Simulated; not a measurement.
NiIrN₂ (R-3m), relaxed with PBE (plane waves, PAW): a = 3.0373 Å, b = 3.0373 Å, c = 17.3044 Å, α = 90.00°, β = 90.00°, γ = 120.00°.

```
Quantity        Result
--------------  ------
ΔH_f (eV/atom)    0.71
```

Problem. The same phase is relaxed and computed with PBEsol in the same code. What are the cell and these values now?

Solution. a = 2.9835 Å, b = 2.9835 Å, c = 17.2537 Å, α = 90.00°, β = 90.00°, γ = 120.00°.

ΔH_f (eV/atom): 0.62

Typed or built starts, not in the databases checked: NiIrN2, R-3m (Ir on 3b, Ni on 3a, N on 6c). Began spin-polarised and lost the moments: NiIrN2, R-3m (Ir on 3b, Ni on 3a, N on 6c) with PBE; NiIrN2, R-3m (Ir on 3b, Ni on 3a, N on 6c) with PBEsol. All cells were relaxed under the symmetry of their starts (and spin orders); stability against distortions was not tested throughout. Scalar-relativistic: spin–orbit coupling is off unless named, which matters more the heavier the elements.

Potentials: the earlier of the program's two PAW sets. The files were generated under PBE; for other functionals the program regenerates the frozen cores, and for LDA and PBEsol the local potential too.

The program is a plane-wave DFT code.

Formation energies count from the lowest solids of the elements computed at the same level, not from gases.
